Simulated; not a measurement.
Ce on a Ti site in BaTiO3

Computed with a plane-wave PAW code (scalar-relativistic, PAW set soft_2): PBE+U (Ce 5 eV), no spin polarisation, 420 eV cutoff, k-mesh 2×2×2 shifted by half a step. The host itself was relaxed with PBE.

The relaxed host crystal (Kohn–Sham gap 2.39 eV):

```
CELL_PARAMETERS angstrom
3.97250 0.00000 0.00000
0.00000 2.89044 2.91539
0.00000 -2.89044 2.91539
ATOMIC_POSITIONS crystal
Ba 0.00000 0.00828 0.00828
Ti 0.50000 0.52446 0.52446
O 0.50000 0.97317 0.48994
O 0.50000 0.48994 0.97317
O 0.00000 0.48406 0.48406
```

Supercell of 30 atoms, rows of the matrix [[1,-1,-1],[-1,-1,-1],[0,1,-2]] times the cell vectors; Ce on a Ti site at (0.500, 0.524, 0.524) in fractions of the cell above. Atoms are relaxed at the host's cell. The cell loses 1 of its 6 Ti, so this is a heavily doped crystal.

Distances from the Ce atom (Å), by shell of the perfect crystal:

| shell | perfect crystal | relaxed, charge 0 |
| --- | --- | --- |
| 2 O | 1.85 | 2.18 (2.17 to 2.19) |
| 2 O | 2.00 | 2.15 |
| 2 O | 2.27 | 2.25 |

| charge | gap of the cell on the mesh (eV) | carriers |
| --- | --- | --- |
| 0 | 2.57 | none in the bands |

On this mesh the host's own supercell has a gap of 2.59 eV.


No formation energy is given, since the elements' reference energies were found without the U used here.

Relaxed cell at charge 0:

```
BaTiO3 Ce_Ti charge 0
1.0
     3.9725    0.0000   -5.8308
    -3.9725    0.0000   -5.8308
     0.0000    8.6713   -2.9154
Ba Ce Ti O
6 1 5 18
Direct
  0.3345 0.3261 0.6661
  0.1709 0.1611 0.3254
  0.9971 0.9944 0.0076
  0.8261 0.8345 0.6661
  0.6611 0.6709 0.3254
  0.4944 0.4971 0.0076
  0.8326 0.3326 0.6646
  0.6539 0.1539 0.3357
  0.4922 0.9922 0.9967
  0.3155 0.8155 0.6675
  0.1654 0.6654 0.3233
  0.9917 0.4917 0.0088
  0.6569 0.1569 0.8467
  0.5091 0.0091 0.4916
  0.3380 0.8380 0.1696
  0.1733 0.6733 0.8300
  0.0177 0.5177 0.4880
  0.8444 0.3444 0.1600
  0.7486 0.2486 0.4848
  0.5889 0.0889 0.1710
  0.4203 0.9203 0.8461
  0.2537 0.7537 0.5048
  0.0916 0.5916 0.1670
  0.9296 0.4296 0.8424
  0.5794 0.6173 0.6678
  0.4216 0.4255 0.3276
  0.2534 0.2556 0.0062
  0.1173 0.0794 0.6678
  0.9255 0.9216 0.3276
  0.7556 0.7534 0.0062
```

Caveats: semilocal functionals make gaps too small, which shifts levels too; small supercell, so energies and levels can be off by tenths of an eV; the atoms kept the symmetry of the start, so a distorted state could lie lower.

Time and hardware: 5 of the runs behind this needed 2.9 to 43 s of wall time each (median 15 s), on 8 threads of Arm Neoverse V2. Among them: PBE single point (30 atoms), 2.9 s; PBE cell relaxation (5 atoms), 15 s; PBE phonon run, 25 s; PBE+U relaxation (30 atoms), 43 s. Launch command: `dft run input.yaml --threads 8 --pin off --max-ram 16384MiB --backend cpu --events-out ev --progress --plain --runs-dir out`. The times give a sense of scale, and aren't a controlled comparison. The machines were shared, and the program was a development build.
